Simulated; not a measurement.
# PrH₃ in the BiF3-type structure

Computed with an electronic-structure code (plane waves, PAW, 420 eV cutoff): PBEsol, scalar-relativistic, collinear spin, 10×10×10 k-mesh, Gaussian smearing of 0.05 eV. The datasets are the program's generated set soft_2.

```
Pr H
1.0
     0.00000    2.65337    2.65337
     2.65337    0.00000    2.65337
     2.65337    2.65337    0.00000
Pr H
1 3
Direct
  0.00000 0.00000 0.00000
  0.50000 0.50000 0.50000
  0.25000 0.25000 0.25000
  0.75000 0.75000 0.75000
```

The structure was built from a prototype; whether the compound forms in it isn't claimed.

Magnetic state: ferromagnetic, site spin moments Pr 1.85 μB.

**Question.** Which orbitals carry the states at the Fermi level, and how many states are there?

**Answer.** Within 0.1 eV of it: Pr 4f 97 % (shares among the projected shells). The Fermi level sits on a steep edge: the density of states is 11.8, 10.5 and 3.6 states/eV per cell at −0.1, 0 and +0.1 eV.

Density of states (tetrahedra, averaged over 0.3 eV; states/eV per cell of 4 atoms; energy in eV from the Fermi level; projections on Löwdin-orthogonalised atomic orbitals, summed over sites):

```
    E  total  Pr 4f up  Pr 4f down  H 1s  Pr 5d up  Pr 5d down
-5.80    0.5       0.0         0.0   0.2       0.1         0.0
-5.50    0.8       0.0         0.0   0.4       0.1         0.1
-5.20    1.1       0.0         0.0   0.5       0.3         0.2
-4.90    1.7       0.0         0.0   0.7       0.4         0.4
-4.60    1.9       0.0         0.0   0.8       0.5         0.4
-4.30    1.8       0.0         0.0   0.8       0.4         0.4
-4.00    2.1       0.1         0.0   1.0       0.5         0.4
-3.70    1.9       0.1         0.1   1.1       0.2         0.3
-3.40    1.2       0.1         0.1   0.6       0.2         0.2
-3.10    1.3       0.1         0.1   0.6       0.2         0.2
-2.80    1.3       0.1         0.1   0.6       0.2         0.2
-2.50    1.0       0.1         0.1   0.5       0.1         0.1
-2.20    0.6       0.1         0.1   0.3       0.1         0.1
-1.90    0.5       0.1         0.1   0.2       0.1         0.1
-1.60    0.4       0.1         0.1   0.2       0.0         0.0
-1.30    0.3       0.0         0.0   0.1       0.0         0.0
-1.00    0.2       0.0         0.0   0.1       0.0         0.0
-0.70    0.1       0.0         0.0   0.1       0.0         0.0
-0.40    0.2       0.1         0.0   0.0       0.0         0.0
-0.10    8.2       8.0         0.0   0.0       0.1         0.0
 0.20    2.3       2.2         0.0   0.0       0.1         0.0
 0.50    6.6       6.4         0.0   0.0       0.1         0.0
 0.80    5.6       4.9         0.0   0.2       0.5         0.0
 1.10    2.4       0.3         1.3   0.1       0.3         0.4
 1.40   10.7       0.1         9.1   0.0       0.4         1.2
 1.70   10.2       0.0         9.0   0.1       0.4         0.6
 2.00    2.2       0.0         1.4   0.1       0.5         0.1
 2.30    1.4       0.1         0.5   0.1       0.6         0.2
 2.60    1.6       0.1         0.3   0.1       0.6         0.4
 2.90    1.4       0.0         0.3   0.1       0.4         0.5
 3.20    1.5       0.0         0.2   0.2       0.5         0.5
 3.50    1.4       0.0         0.1   0.2       0.5         0.5
 3.80    1.4       0.0         0.1   0.2       0.5         0.5
 4.10    1.4       0.0         0.1   0.3       0.5         0.5
 4.40    1.5       0.0         0.0   0.3       0.6         0.5
 4.70    1.7       0.0         0.0   0.3       0.7         0.5
 5.00    1.8       0.0         0.0   0.3       0.7         0.6
```

Formal charges Pr³⁺, H⁻ leave Pr³⁺ with an open 4f² shell. Nothing in this functional splits the part-filled shell enough, so f states lie at the Fermi level.

Hund's first rule gives Pr³⁺ with 2 f electrons 2 unpaired spins, a spin moment of 2 μB; the run has 1.85 μB on Pr (atomic spheres) and 2.50 f electrons on orthogonalised orbitals. The moment is close to the ion's, so the f band is nearly fully polarised, though its occupations are fractional. Without spin–orbit coupling the orbital moment, which opposes the spin in such a shell (free ion: L = 5 beside 2S = 2), is missing, so this isn't the moment that neutrons would see.

Without a U the open 4f shell is pinned at the Fermi level, an artefact: in the real crystal it splits into occupied and empty levels away from it, and its large orbital moment is missing here. Scalar-relativistic only: spin–orbit splittings of the heavy atoms' levels are missing. The run wasn't fully tested for a lower electronic state. Site moments are of spin, integrated over atomic spheres. No antiparallel order was tried.

The state of the open shells isn't shown to be the lowest, and forces and pressures are less sure for it.

Cost: the run behind this (4 atoms in its input, 2 SCF iterations) took 6.7 s of wall time on 4 threads (processor not recorded). The program was a development build.
